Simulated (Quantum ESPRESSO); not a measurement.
```yaml
crystal:
  lattice:
    - [0.00000, 4.19603, 4.19603]
    - [4.19603, 0.00000, 4.19603]
    - [4.19603, 4.19603, 0.00000]
  atoms:
    - { symbol: Cs, position: [0.75000, 0.75000, 0.75000] }
    - { symbol: Li, position: [0.50000, 0.50000, 0.50000] }
    - { symbol: Mo, position: [0.25000, 0.25000, 0.25000] }
    - { symbol: O, position: [0.89463, 0.36846, 0.36846] }
    - { symbol: O, position: [0.36846, 0.36846, 0.89463] }
    - { symbol: O, position: [0.36846, 0.89463, 0.36846] }
    - { symbol: O, position: [0.36846, 0.36846, 0.36846] }
```
The cell was made here from a computed Materials Project entry: O4 and its equivalents moved by 0.04 Å along (-0.58, 0.58, 0.58), space group kept. The parent is CsLiMoO4 in F-43m; whether this form has been observed was not checked. Stability against distortions was not tested. The run has no spin polarisation.

A lattice sum over point charges, one formal value an element (Cs +1, Li +1, Mo +6, O -2), with no Sternheimer factor, costs far less than a self-consistent run. Taken along the main axis of each site's self-consistent tensor, it gives:

| site | V along that axis, point charges (a.u.) |
|---|---|
| O (atoms 4, 5, 6, 7) | 0.325 |

### Question
How do the values of a PBE PAW density (pw.x of a modified build of Quantum ESPRESSO, JTH datasets) with the all-electron reconstruction of Petrilli and co-workers compare?

### Answer
```
site  Vzz, PAW (a.u.)  PAW over point charges
----  ---------------  ----------------------
O               0.041                     0.1
```
  Cores are frozen. Against all-electron runs on small test molecules, this scheme's |Vzz| missed by −2 to +6 % on O.
